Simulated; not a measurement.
**From formation energies to a reaction energy: TlWF6**

Level of theory: DFT PBE, scalar-relativistic, plane waves, PAW. All cells share a 420 eV cutoff and Γ-centred k meshes spaced at most about 0.3 Å⁻¹ (about 0.25 or finer for metals, 2π included). Spin is collinear in cells that carry moments; the others ran without spin or lost their moments.

The zero of energy is the elements' standard structures at the same level (F₂ as a molecule); no fitted shifts are applied.

All energies are static (0 K, no zero-point motion). Weakly bound directions are ill-defined at this level, which has no dispersion term (TlWF6 Fm-3m, TlF Pbcm, WF6 Pnma). Spin–orbit coupling, which can matter for Tl and W, is left out. The magnetic state reached may not be the lowest.

A trial structure of TlWF6 (reached from: ordered mixture on the cation sites of rhenium trioxide; relaxed: space group Fm-3m (No. 225), a = 9.543 Å) has a formation energy of -2.452 eV/atom. At its composition the lowest mixture among the elements and 6 reference phases computed alike (others may be missing) consists of these:

```csv
phase,source,ΔE_f (eV/atom)
W (solid),element,0.000
TlF (Pbcm),Materials Project,-1.731
WF6 (Pnma),Materials Project,-2.724
```

Question: Write the balanced decomposition and find its energy per atom, per formula unit and per mole of formula units.

Answer: Balancing Tl, W and F gives 6 TlWF6 → W + 6 TlF + 5 WF6. The left side holds 48 atoms, and the products take 1/48 (W), 12/48 (TlF) and 35/48 (WF6) of them. The mixture therefore lies at 1/48 × (0.000) + 12/48 × (-1.731) + 35/48 × (-2.724) = -2.419 eV/atom. The reaction energy is -2.419 − (-2.452) = 0.033 eV/atom. Times 8 atoms that is 0.264 eV per TlWF6, and times 96.485 it is 25 kJ per mole of TlWF6. Decomposition is uphill, so the structure is stable against the phases compared; others may be missing.
